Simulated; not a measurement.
## Is this MgSe3 stable against decomposition?

Computed with DFT PBE, scalar-relativistic, plane waves, PAW. Settings: cutoff 420 eV, Γ-centred meshes spaced at most about 0.3 Å⁻¹, and about 0.25 Å⁻¹ or finer for metals (2π included), Gaussian smearing. No spin polarisation.

Formation energies are uncorrected and refer to the elements' standard structures at the same level.

These are static total energies at zero pressure. The reference form of Se is held partly by dispersion forces, which this level lacks.

The competitors are the elements and 3 reference phases of this chemical system (from databases or known types: Mg5Se, MgSe, MgSe2), relaxed at the same level; other known phases may be missing.

The candidate was reached from: Mg between sheets of the P type, stage 1.

```
CELL_PARAMETERS angstrom
7.97940 0.00000 0.00000
-3.98970 6.91037 0.00000
0.00000 0.00000 4.69959
ATOMIC_POSITIONS crystal
Mg 0.33333 0.66667 0.50000
Mg 0.66667 0.33333 0.50000
Se 0.42318 0.42318 0.21710
Se 0.00000 0.57682 0.21710
Se 0.57682 0.00000 0.21710
Se 0.00000 0.42318 0.78290
Se 0.57682 0.57682 0.78290
Se 0.42318 0.00000 0.78290
```

Problem. Into what would it decompose?

Solution. Its formation energy is -0.466 eV/atom. The lowest competing mixture at this composition is this:

```
phase       space group             source  share of atoms  ΔE_f (eV/atom)
   Se                 -            element          0.5000           0.000
 MgSe  P6_3mc (No. 186)  Materials Project          0.5000          -1.261
```

The mixture lies at -0.630 eV/atom, and the candidate lies 164 meV/atom above it (165 meV/atom from unrounded values). The candidate matches no cell in the subsets of the Crystallography Open Database and the Materials Project at hand. It is metastable at best. Whether it is a true minimum wasn't tested by phonons. It holds Se–Se pairs (shortest 2.38 Å).
